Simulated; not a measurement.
Relaxed-ion elastic tensor of SnSe (zinc blende, F-43m) in GPa (Voigt order), r²SCAN (plane waves, PAW); density 4.31 g/cm³, 38.06 Å³ per atom.

|  | 1 | 2 | 3 | 4 | 5 | 6 |
|---|---|---|---|---|---|---|
| 1 | 30.7 | 33.4 | 33.4 | 0.0 | 0.0 | 0.0 |
| 2 | 33.4 | 30.7 | 33.4 | 0.0 | 0.0 | 0.0 |
| 3 | 33.4 | 33.4 | 30.7 | 0.0 | 0.0 | 0.0 |
| 4 | 0.0 | 0.0 | 0.0 | -14.7 | 0.0 | 0.0 |
| 5 | 0.0 | 0.0 | 0.0 | 0.0 | -14.7 | 0.0 |
| 6 | 0.0 | 0.0 | 0.0 | 0.0 | 0.0 | -14.7 |

### Question
Is the crystal mechanically stable?

### Answer
No: the smallest eigenvalue of C is -14.7 GPa.

The start of the workflow was typed in or built on a structure type; neither database checked (COD, Materials Project) lists it. It is not the phase usual at ambient conditions (space group No. 62). The r²SCAN relaxation kept the symmetry of its start. At this level the phase is mechanically unstable. As this level gives no gap, shear constants depend on the k-mesh and smearing (Fermi–Dirac, 0.1 eV here). Scalar-relativistic: spin–orbit coupling is off unless named, which matters more the heavier the elements.

Potentials: the earlier of the program's two PAW sets. The files were generated under PBE; for other functionals the program regenerates the frozen cores, and for LDA and PBEsol the local potential too.
